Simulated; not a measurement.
The relaxed structure here is a generated cell of Si: the first start was made by placing the elements on the sites of a structure type, and the end was not matched to a known phase here, so it may be hypothetical. Known forms of Si include space group No. 227.

A relaxed structure of Si. All values below come from PBEsol (plane waves to 420 eV, PAW, scalar-relativistic).

```
CELL_PARAMETERS angstrom
      2.51458     0.00000     0.00000
      0.00000     2.51458     0.00000
      0.00000     0.00000     2.51458
ATOMIC_POSITIONS crystal
  Si 0.50000 0.50000 0.50000
```

Question: Find the space group and the Wyckoff positions (tolerance 0.01 Å).

Answer: Space group Pm-3m (No. 221); a = b = c = 2.515 Å, α = β = γ = 90.00°

| atom | site | symmetry | x | y | z |
|---|---|---|---|---|---|
| Si | 1b | m-3m | 0.5000 | 0.5000 | 0.5000 |

This is the AFLOW prototype A_cP1_221_a (A_h).

Question: Give the shortest distances between elements (the closest pairs, up to four, under 3.6 Å).

Answer: Si–Si 2.51 Å.

The volume per atom is 15.90 Å³. The band gap comes out as zero (metallic) and the density of states at the Fermi level comes out as about 0.51 states/eV/atom (0.05 eV Fermi–Dirac broadening, 18×18×18 k-mesh).

No spin polarisation in the result.

The run could not lower the symmetry of its start; a shaken copy of this end point relaxes with PBEsol to P6/mmm (No. 191), 0.06 eV/atom lower.
